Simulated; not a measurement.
Given:

KI (rock salt, Fm-3m), a = b = c = 7.0070 Å, α = β = γ = 90.00°; the cell used has 2 atoms.

This is the PBEsol-relaxed structure.

All from plane-wave PAW PBEsol, unless another level is named. Give the Born charges (a third of the trace).

K +1.13, I -1.13 e.

What about the electronic dielectric constant ε∞ (DFPT)?

2.95.

The PBEsol relaxation kept the symmetry of its start. Scalar-relativistic: spin–orbit coupling is off unless named, which matters more the heavier the elements.

Potentials: the later of the program's two PAW sets.
